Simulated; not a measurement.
MoW (rock salt), relaxed and computed with several functionals (plane waves, PAW).

```json
[
 {"functional": "PBE", "a (Å)": "5.240", "ΔH_f (eV/atom)": "1.31", "B₀ by P(V) fit (GPa)": "200"},
 {"functional": "PBEsol", "a (Å)": "5.180", "ΔH_f (eV/atom)": "1.36", "B₀ by P(V) fit (GPa)": "219"},
 {"functional": "r²SCAN", "a (Å)": "___", "ΔH_f (eV/atom)": "___", "B₀ by P(V) fit (GPa)": "___"}
]
```

Task: Fill in the missing entries.

Result: 
- r²SCAN, a (Å): 5.212
- r²SCAN, ΔH_f (eV/atom): 1.40
- r²SCAN, B₀ by P(V) fit (GPa): 209

Typed or built starts, not in the databases checked: MoW, rock salt. Unstable at this level: MoW, rock salt with PBEsol; MoW, rock salt with r²SCAN. All cells were relaxed under the symmetry of their starts (and spin orders); stability against distortions was not tested throughout. Rows with no word on spin ran without spin polarisation. Spin–orbit coupling is left out wherever it is not named.

Potentials: the earlier of the program's two PAW sets. The files were generated under PBE; for other functionals the program regenerates the frozen cores, and for LDA and PBEsol the local potential too.

The program is a plane-wave DFT code.

Formation energies count from the lowest solids of the elements computed at the same level, not from gases.
